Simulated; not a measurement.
Values for one crystal, relaxed and computed with DFT-PBEsol with PAW potentials; other levels are named.

```yaml
volume_per_atom: 12.22 Å³
electronic_character: metallic (no gap)
Bulk modulus (Birch–Murnaghan fit): 1480 kbar
hill_bulk_and_shear_moduli: 148 and 52.4 GPa
Gap with spin–orbit coupling: none (metallic)
Pressure derivative B′: 5.1
Poisson's ratio: 0.34
```

### Question
Which of these materials gives this?
A. SnGe, Pmma (Ge on 2e, Sn on 2f)
B. Cu3Ge, Pmmn (Cu on 2b, Cu on 4e, Ge on 2a)
C. CuI, CsCl type
D. BeGe2O, R3m (Be on 3a, O on 3a, Ge on 3a, Ge on 3a)

### Answer
B, Cu3Ge, Pmmn (Cu on 2b, Cu on 4e, Ge on 2a)

The first step of the workflow began from a Materials Project structure, measured or hypothetical; the Crystallography Open Database copy checked does not list it. Its standing as an ambient phase is unchecked. The PBEsol relaxation kept the symmetry of its start; its stability against distortions is not shown here. No spin polarisation was allowed. The program gave a warning on the electronic state, which may not be the lowest. As this level gives no gap, shear constants depend on the k-mesh and smearing (Fermi–Dirac, 0.1 eV here). Scalar-relativistic: spin–orbit coupling is off unless named, which matters more the heavier the elements.

Potentials: the earlier of the program's two PAW sets. The files were generated under PBE; for other functionals the program regenerates the frozen cores, and for LDA and PBEsol the local potential too.
